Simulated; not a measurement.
## NbCrF6: relaxation

Run with:

```bash
dft run input.yaml --threads 2 --pin off --max-ram 4096MiB --backend cpu --events-out ev --progress --plain --runs-dir out
```

input.yaml:

```yaml
crystal:
  lattice:
    - [0.065404, 5.597698, -0.027028]
    - [5.648509, 0.065404, -0.061773]
    - [2.904081, 2.85217, -4.195329]
  atoms:
    - { symbol: Nb, position: [0.012042, 0.996346, 0.989585], spin: 1.0 }
    - { symbol: Cr, position: [0.498936, 0.500854, 0.003595], spin: -3.0 }
    - { symbol: F, position: [0.251986, 0.251302, 0.992888] }
    - { symbol: F, position: [0.251157, 0.757745, 0.00058] }
    - { symbol: F, position: [0.746936, 0.755047, 0.008369] }
    - { symbol: F, position: [0.758834, 0.243562, 0.009592] }
    - { symbol: F, position: [0.222083, 0.223188, 0.56868] }
    - { symbol: F, position: [0.774348, 0.793031, 0.426536] }
kpoints:
  mp_grid: { grid: [4, 4, 4], shift: [0.0, 0.0, 0.0] }
magnetization:
  spin_polarized: true
scf:
  occupations: { method: fermi_dirac, width: 0.05 }
  lower_state_search: "off"
hamiltonian:
  pseudopotentials: { kind: paw }
  xc: pbe
  hubbard:
    projectors: all-electron-ortho-atomic
    sites:
      - { species: Cr, l: d, u_eff: 6.7 }
      - { species: Nb, l: d, u_eff: 1.18 }
basis:
  ecutwfc: 420
  fft_grid_basis: typed
relax:
  max_steps: 80
  cell: { p_target: 0.0 }
output:
  forces: true
  stress: true
  eigenvalues: true
  bader: false
  populations: true
  elf: true
  write_potential: true
  volumetric_format: npy
  dos:
    e_range: [-12, 8]
    de: 0.05
    projected: { site_lists: { Cr: [Cr], F: [F], Nb: [Nb] } }
checkpoint:
  read: saved_state
```

Origin of the cell: a strained cell with displaced atoms, so it need not be a known compound.

The saved state is a converged single point of the same cell, with its larger moments on Nb1 up, Cr2 down.

Excerpt of the output:

```
SCF iter   1: F=—  HF=-12781.177992 eV  Δρ=6.09e-3  dr2=8.81e-3  dr2_m=8.16e-3  M=-3.000 μB ∫|m|=5.034 μB
SCF iter   2: F=—  HF=-12781.320753 eV  Δρ=4.29e-3  dr2=4.37e-3  dr2_m=3.93e-3  M=-3.000 μB ∫|m|=5.035 μB
SCF iter   3: F=—  HF=-12781.462192 eV  Δρ=1.29e-3  dr2=8.33e-5  dr2_m=1.91e-3  M=-3.000 μB ∫|m|=5.033 μB
SCF iter   4: F=—  HF=-12781.491543 eV  Δρ=1.53e-4  dr2=1.01e-4  dr2_m=1.82e-6  M=-3.000 μB ∫|m|=5.032 μB
SCF iter   5: F=—  HF=-12781.491605 eV  Δρ=9.42e-5  dr2=4.63e-5  dr2_m=9.86e-8  M=-3.000 μB ∫|m|=5.032 μB
SCF iter   6: F=—  HF=-12781.491627 eV  Δρ=6.90e-5  dr2=2.63e-5  dr2_m=5.90e-8  M=-3.000 μB ∫|m|=5.032 μB
SCF iter   7: F=—  HF=-12781.491651 eV  Δρ=2.25e-5  dr2=2.61e-6  dr2_m=9.52e-9  M=-3.000 μB ∫|m|=5.032 μB
SCF iter   8: F=—  HF=-12781.491650 eV  Δρ=7.61e-6  dr2=1.20e-7  dr2_m=2.94e-9  M=-3.000 μB ∫|m|=5.032 μB
SCF iter   9: F=-12781.491650 eV  HF=-12781.491650 eV  Δρ=2.87e-6  dr2=1.17e-8  dr2_m=1.47e-9  M=-3.000 μB ∫|m|=5.032 μB
relax step   1: F+E_penalty+E_count = -12781.491650 eV  Δ(F+E_penalty+E_count) = +0.000e0 eV  max|allowed force component| = 6.139e0 eV/Å  Δτ_max = 0.0000 Å  P = +15.642 GPa  Ω = 131.210 Å³ […]
relax step   2: F+E_penalty+E_count = -12782.542673 eV  Δ(F+E_penalty+E_count) = -1.051e0 eV  max|allowed force component| = 1.082e0 eV/Å  Δτ_max = 0.0651 Å  P = +1.599 GPa  Ω = 141.701 Å³  e […]
relax step   3: F+E_penalty+E_count = -12782.586821 eV  Δ(F+E_penalty+E_count) = -4.415e-2 eV  max|allowed force component| = 4.000e-1 eV/Å  Δτ_max = 0.0333 Å  P = +0.198 GPa  Ω = 142.951 Å³ […]
relax step   4: F+E_penalty+E_count = -12782.579501 eV  Δ(F+E_penalty+E_count) = +7.320e-3 eV  max|allowed force component| = 2.810e-1 eV/Å  Δτ_max = 0.0687 Å  P = +0.684 GPa  Ω = 140.063 Å³ […]
relax step   5: F+E_penalty+E_count = -12782.596491 eV  Δ(F+E_penalty+E_count) = -9.670e-3 eV  max|allowed force component| = 7.836e-2 eV/Å  Δτ_max = 0.0306 Å  P = -0.146 GPa  Ω = 142.933 Å³ […]
relax step   6: F+E_penalty+E_count = -12782.597754 eV  Δ(F+E_penalty+E_count) = -1.263e-3 eV  max|allowed force component| = 4.726e-2 eV/Å  Δτ_max = 0.0068 Å  P = -0.039 GPa  Ω = 142.748 Å³ […]
relax step   7: F+E_penalty+E_count = -12782.598497 eV  Δ(F+E_penalty+E_count) = -7.433e-4 eV  max|allowed force component| = 2.947e-2 eV/Å  Δτ_max = 0.0194 Å  P = -0.023 GPa  Ω = 142.718 Å³ […]
relax step   8: F+E_penalty+E_count = -12782.599410 eV  Δ(F+E_penalty+E_count) = -9.132e-4 eV  max|allowed force component| = 9.866e-3 eV/Å  Δτ_max = 0.0180 Å  P = -0.001 GPa  Ω = 142.666 Å³ […]
relax step   9: F+E_penalty+E_count = -12782.600061 eV  Δ(F+E_penalty+E_count) = -6.509e-4 eV  max|allowed force component| = 1.496e-2 eV/Å  Δτ_max = 0.0122 Å  P = -0.001 GPa  Ω = 142.638 Å³ […]
relax step  10: F+E_penalty+E_count = -12782.601111 eV  Δ(F+E_penalty+E_count) = -1.050e-3 eV  max|allowed force component| = 1.714e-2 eV/Å  Δτ_max = 0.0142 Å  P = +0.018 GPa  Ω = 142.558 Å³ […]
relax step  11: F+E_penalty+E_count = -12782.602918 eV  Δ(F+E_penalty+E_count) = -1.807e-3 eV  max|allowed force component| = 2.088e-2 eV/Å  Δτ_max = 0.0203 Å  P = +0.039 GPa  Ω = 142.425 Å³ […]
relax step  12: F+E_penalty+E_count = -12782.616638 eV  Δ(F+E_penalty+E_count) = -1.372e-2 eV  max|allowed force component| = 4.433e-2 eV/Å  Δτ_max = 0.1106 Å  P = -0.186 GPa  Ω = 141.778 Å³ […]
[… 15 lines left out …]
relax step  28: F+E_penalty+E_count = -12782.677959 eV  Δ(F+E_penalty+E_count) = +1.253e-2 eV  max|allowed force component| = 1.147e-1 eV/Å  Δτ_max = 0.1641 Å  P = -0.450 GPa  Ω = 140.317 Å³ […]
relax step  29: F+E_penalty+E_count = -12782.685817 eV  Δ(F+E_penalty+E_count) = -7.858e-3 eV  max|allowed force component| = 1.847e-2 eV/Å  Δτ_max = 0.0704 Å  P = +0.056 GPa  Ω = 138.923 Å³ […]
relax step  30: F+E_penalty+E_count = -12782.684597 eV  Δ(F+E_penalty+E_count) = +1.219e-3 eV  max|allowed force component| = 1.492e-2 eV/Å  Δτ_max = 0.0326 Å  P = -0.040 GPa  Ω = 139.328 Å³ […]
relax step  31: F+E_penalty+E_count = -12782.682710 eV  Δ(F+E_penalty+E_count) = +1.887e-3 eV  max|allowed force component| = 2.032e-2 eV/Å  Δτ_max = 0.0291 Å  P = -0.094 GPa  Ω = 139.829 Å³ […]
relax step  32: F+E_penalty+E_count = -12782.681773 eV  Δ(F+E_penalty+E_count) = +9.366e-4 eV  max|allowed force component| = 1.110e-2 eV/Å  Δτ_max = 0.0236 Å  P = -0.062 GPa  Ω = 140.085 Å³ […]
relax step  33: F+E_penalty+E_count = -12782.681487 eV  Δ(F+E_penalty+E_count) = +2.868e-4 eV  max|allowed force component| = 4.251e-3 eV/Å  Δτ_max = 0.0240 Å  P = -0.021 GPa  Ω = 140.173 Å³ […]
relax step  34: F+E_penalty+E_count = -12782.681486 eV  Δ(F+E_penalty+E_count) = +3.115e-7 eV  max|allowed force component| = 1.337e-3 eV/Å  Δτ_max = 0.0167 Å  P = +0.001 GPa  Ω = 140.183 Å³ […]
relax step  35: F+E_penalty+E_count = -12782.699143 eV  Δ(F+E_penalty+E_count) = -1.766e-2 eV  max|allowed force component| = 1.659e-3 eV/Å  Δτ_max = 0.0000 Å  P = +0.075 GPa  Ω = 140.183 Å³  stress off target by 1.79e-1 GPa […]
relax step  36: F+E_penalty+E_count = -12782.696492 eV  Δ(F+E_penalty+E_count) = +2.651e-3 eV  max|allowed force component| = 5.671e-2 eV/Å  Δτ_max = 0.0652 Å  P = -0.202 GPa  Ω = 141.003 Å³ […]
relax step  37: F+E_penalty+E_count = -12782.697343 eV  Δ(F+E_penalty+E_count) = -8.504e-4 eV  max|allowed force component| = 3.468e-2 eV/Å  Δτ_max = 0.0373 Å  P = +0.059 GPa  Ω = 140.781 Å³ […]
relax step  38: F+E_penalty+E_count = -12782.697708 eV  Δ(F+E_penalty+E_count) = -3.654e-4 eV  max|allowed force component| = 2.787e-3 eV/Å  Δτ_max = 0.0081 Å  P = +0.004 GPa  Ω = 140.727 Å³ […]
relax step  39: F+E_penalty+E_count = -12782.699693 eV  Δ(F+E_penalty+E_count) = -1.985e-3 eV  max|allowed force component| = 2.749e-3 eV/Å  Δτ_max = 0.0000 Å  P = +0.013 GPa  Ω = 140.727 Å³  stress off target by 4.63e-2 GPa […]
SCF 39 converged in 9 iterations: F = -12782.699693 eV  dr2 = 3.65e-11
basis re-selected at this cell: Δ(F+E_penalty+E_count) = -1.985e-3 eV, ΔP = +0.008 GPa vs the last step (what re-selecting the basis moved, of the pressure what is left beyond the Pulay corre […]
SCF converged after 9 iterations
Magnetization: -3.0000 μB (33.0000 up, 36.0000 down)
Absolute magnetization: 5.0690 μB (∫|ρ↑−ρ↓|, with the PAW one-centre terms)
Spin contamination: 0.9991 ħ² per cell (⟨S²⟩ above its minimum at these occupations)
Per-site moments (μB) at R_I (Å): [(0.455681, 0.793079), (-3.184360, 0.843079), (0.025375, 0.841359), (0.025355, 0.841207), (0.025377, 0.841349), (0.025353, 0.841211), (-0.019819, 0.793079), (-0.019819, 0.793083)]
Free energy (F): -12782.699693 eV
Harris-Foulkes:  -12782.699693 eV  (|F-HF|=0.00e0)
Internal energy: -12782.699687 eV  (E = F + TS)
E sigma→0 (E₀):  -12782.699690 eV
Entropy (-TS):   -0.000006 eV (-0.001 meV/atom)
Fermi energy:    4.713240 eV
--- Per-component energies (eV) ---
  E_band       = -955.341807
  E_kinetic    = 1964.964309
  E_local      = -8327.462148  (includes V_loc(G=0)·N_el)
  E_nonlocal   = 642.732048
  E_hartree    = 3258.948420
  E_xc         = -787.145217
  E_vxc        = -995.077835  (∫ρ·V_xc dr)
  E_hubbard    = 2.157782  (on-site DFT+U / exact-exchange correction)
  E_vhub       = -11.734450  (the Hubbard potential's part of the band-sum identity)
  E_paw        = -5474.810574  (= ΣΔE_a)
  E_vpaw       = -746.673114  (= ΣTr[D̂ρ^β])
  E_aug_tail   = 0.012717  (compensation charges beyond the density's cutoff)
  E_ewald      = -4062.097024
  E_smearing   = -0.000006  (= −TS)
  Σ components = -12782.699693   (vs F -12782.699693, Δ=0.00e0)
--- Forces (eV/Å), atoms counted from 1 ---
  atom   1  Nb     0.000370     0.000248     0.000008
  atom   2  Cr    -0.000169    -0.000080     0.000047
  atom   3  F     -0.002749    -0.000538     0.001567
  atom   4  F      0.001787     0.000125    -0.000222
  atom   5  F      0.002613     0.000453    -0.001772
  atom   6  F     -0.001854    -0.000210     0.000024
  atom   7  F      0.000086     0.000813    -0.000596
  atom   8  F     -0.000083    -0.000810     0.000945
  max |Σ_I F_I| component: 2.89e-7 eV/Å
--- Stress (GPa, compression-positive) ---
        0.013388      -0.005142       0.019405
       -0.005147      -0.007268      -0.007884
        0.019405      -0.007884       0.032549
  P = ⅓ Tr σ = 0.0129 GPa (0.129 kbar)
Occupation matrices written to <dir>
--- Relaxed structure (36 steps of the walk, 32 accepted, 3 SCFs on fresh bases) ---
  F+E_penalty+E_count = -12782.699693 eV   max|allowed force component| = 2.749e-3 eV/Å   (the final SCF, on the basis selected at the relaxed cell)
  cell:  # Å, volume = 140.7270 Å³
    - [-0.001379, 5.674043, 0.029653]
    - [5.663089, -0.001748, -0.032647]
    - [2.854449, 2.813624, -4.381321]
  atoms:
    - { symbol: Nb, position: [0.002036, 1.002629, 0.999984] }
    - { symbol: Cr, position: [0.502040, 0.502634, -1.820e-5] }
    - { symbol: F, position: [0.288735, 0.193760, 1.021413] }
    - { symbol: F, position: [0.209344, 0.710508, -0.010778] }
    - { symbol: F, position: [0.715348, 0.811520, -0.021470] }
    - { symbol: F, position: [0.794746, 0.294768, 0.010724] }
    - { symbol: F, position: [0.226873, 0.239809, 0.561515] }
    - { symbol: F, position: [0.777199, 0.765448, 0.438455] }
--- Löwdin populations: 8 sites ---
  site symbol       q [e]    m [muB]
     0     Nb     11.1793     0.8631
     1     Cr     12.5846    -3.8837
     2      F      7.5117     0.0238
     3      F      7.5115     0.0237
     4      F      7.5117     0.0238
     5      F      7.5116     0.0237
     6      F      7.4425    -0.0260
     7      F      7.4425    -0.0260
  spilling = 0.004415 (of n_electrons = 69.000000)
```

The starting structure.

Space group P1 (No. 1); the run's cell has a = 5.598 Å, b = 5.649 Å, c = 5.845 Å, α = 59.32°, β = 60.19°, γ = 88.66°. Shortest distances: F–Nb 1.75 Å, Cr–F 1.98 Å, F–F 2.51 Å.

After:

Space group P-1 (No. 2); the run's cell has a = 5.674 Å, b = 5.663 Å, c = 5.938 Å, α = 61.00°, β = 61.98°, γ = 90.03°. Shortest distances: F–Nb 1.92 Å, Cr–F 2.04 Å, F–F 2.80 Å.

```yaml
Free_energy_lowered_by: 151.0 meV/atom
Volume_change: 7.25 %
Final_pressure: 0.01 GPa
Relaxation_steps_listed: 39
Gap_on_the_mesh: 1.17 eV
Site_moments_at_the_end_small_spheres_which_read_low: Nb1 +0.5, Cr2 -3.2 μB
Total_moment: 3.00 μB
```

Caveats: the given cell is far from equilibrium, with atoms too close or a volume far off; the magnetic state was chosen at the start cell and may not be the lowest after relaxing.

It ran for 1000 s of wall time on 2 CPU thread(s) of a shared host, from a saved density.
